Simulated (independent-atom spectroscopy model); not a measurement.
X-ray reflectivity of C / CdTe / Fe / Ti / GaAs

Model calculation of the specular X-ray reflectivity by Parratt recursion with Névot-Croce roughness and Henke factors; no beam divergence or background; θ is the grazing angle of incidence, not 2θ. Photon energy 8047.8 eV; layers from the top.

| layer | density (g/cm³) | thickness (nm) | roughness of its top (nm) |
| --- | --- | --- | --- |
| C | 2.06 | 41.3 | 0.15 |
| CdTe | 5.52 | 5.93 | 0.66 |
| Fe | 7.13 | 15.2 | 0.57 |
| Ti | 4.03 | 2.08 | 0.69 |
| GaAs | 5.32 | substrate | 0.69 |

(θ (°), log₁₀ R): (0.070, 0.00), (0.090, 0.00), (0.110, 0.00), (0.130, 0.00), (0.150, 0.00), (0.170, 0.00), (0.190, 0.00), (0.210, -0.01), (0.230, -0.20), (0.250, -0.07), (0.270, -0.19), (0.290, -0.22), (0.310, -0.20), (0.330, -0.38), (0.350, -0.59), (0.370, -0.60), (0.390, -1.00), (0.410, -2.35), (0.430, -2.23), (0.450, -2.76), (0.470, -1.88), (0.490, -2.06), (0.510, -4.27), (0.530, -2.51), (0.550, -3.02), (0.570, -2.67), (0.590, -2.00), (0.610, -2.09), (0.630, -2.68), (0.650, -2.45), (0.670, -2.31), (0.690, -2.66), (0.710, -3.17), (0.730, -3.58), (0.750, -3.40), (0.770, -2.54), (0.790, -2.36), (0.810, -2.63), (0.830, -3.07), (0.850, -2.76), (0.870, -2.74), (0.890, -3.23), (0.910, -4.20), (0.930, -4.33), (0.950, -4.30), (0.970, -3.25), (0.990, -3.05), (1.010, -3.42), (1.030, -4.16), (1.050, -3.40), (1.070, -3.40), (1.090, -4.22), (1.110, -4.18), (1.130, -3.74), (1.150, -4.32), (1.170, -4.52), (1.190, -3.72), (1.210, -3.80), (1.230, -4.64), (1.250, -4.49)

The reflectivity stays below one half from 0.33° on. Away from its ends the grid shows 14 minima deeper than 0.02 in log₁₀ R, and log₁₀ R is -4.5 at 1.25°. Above the critical angle this step would barely resolve the fastest fringes.
